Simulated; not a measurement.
How far is this CoSi₄Ru₃ from the hull?

Method: DFT PBE, scalar-relativistic, plane waves, PAW. Settings: cutoff 420 eV, Γ-centred meshes spaced at most about 0.3 Å⁻¹, and about 0.25 Å⁻¹ or finer for metals (2π included), Gaussian smearing. Spin is collinear in cells that carry moments; the others ran without spin or lost their moments.

Energies over the elements count from the elements' standard structures at the same level, with no fitted energy shifts.

Temperature and zero-point effects are left out. The magnetic state reached may not be the lowest.

The competitors are the elements and 13 reference phases of this chemical system (from databases or known types, among them Co2Si, Co3Ru, Co3Si, Co4Ru, CoRu, CoSi, CoSi2, CoSi3), relaxed at the same level; other known phases may be missing.

The candidate was reached from: Ru/Co ordered on a cell of SiRu.

```xyz
8
Lattice="-2.0641 2.0641 5.7832 2.0641 -2.0641 5.7832 2.0641 2.0641 -5.7832" Properties=species:S:1:pos:R:3 pbc="T T T"
Si    2.0641    0.0000    1.4171
Si    0.0000    2.0641    1.4171
Si    0.0000    2.0641    4.3661
Si    2.0641    0.0000    4.3661
Co    0.0000    0.0000    0.0000
Ru    0.0000    0.0000    8.6857
Ru    0.0000    0.0000    2.8807
Ru    0.0000    0.0000    5.7832
```

The lowest competing mixture at this composition:

```tsv
phase	space group	source	share of atoms	ΔE_f (eV/atom)
CoSi	P2_13 (No. 198)	Materials Project	0.2500	-0.606
SiRu	P2_13 (No. 198)	Materials Project	0.7500	-0.633
```

Q: What are the hull's energy here, the candidate's formation energy and its margin?

A: The hull lies at -0.626 eV/atom, the weighted sum of the last column. The candidate has -0.517 eV/atom, which is 109 meV/atom above it. The candidate matches no cell in the subsets of the Crystallography Open Database and the Materials Project at hand. It is metastable at best. Whether it is a true minimum wasn't tested by phonons. It carries parallel moments up to 0.6 μB.
